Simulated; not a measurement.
SrGa2H2:
```
CELL_PARAMETERS angstrom
      4.41869     0.00000     0.00000
     -2.20934     3.82670     0.00000
      0.00000     0.00000     4.72439
ATOMIC_POSITIONS crystal
  Ga 0.33333 0.66667 0.46566
  Ga 0.66667 0.33333 0.53434
  H  0.33333 0.66667 0.10487
  H  0.66667 0.33333 0.89513
  Sr 0.00000 0.00000 0.00000
```

Relaxed with PBE. Special points in fractions of this cell's reciprocal vectors: Γ (0.000, 0.000, 0.000); M (0.500, 0.000, 0.000); K (0.333, 0.333, 0.000); A (0.000, 0.000, 0.500); L (0.500, 0.000, 0.500); H (0.333, 0.333, 0.500).

Q: List the band energies nearest the Fermi level at these points for DFT-PBE with PAW potentials.

A: In eV from the Fermi level; about four levels below and three above (degenerate sets whole), none deeper than 8.9 eV; points with the same levels are listed once.

```
k                          below           above
-  -----------------------------  --------------
Γ        -4.78 -3.58 -0.57 -0.57  0.12 3.45 3.45
M        -3.20 -2.21 -1.27 -0.17  1.57 2.46 3.15
K  -7.45 -7.45 -3.47 -2.45 -2.45  0.99 0.99 3.12
A                    -7.26 -2.43  0.37 0.38 0.38
L        -6.46 -4.39 -4.26 -1.67  1.43 3.25 4.59
H  -7.14 -7.14 -4.24 -4.24 -2.55  2.10 4.00 4.00
```

Space group P-3m1. The workflow started from an entry of the Crystallography Open Database (COD). Whether it is the stable phase at ambient conditions was not checked. Symmetry was held in the PBE relaxation; whether a distortion lowers the energy is not shown. Scalar-relativistic: spin–orbit coupling is off unless named, which matters more the heavier the elements.

Potentials: the later of the program's two PAW sets.
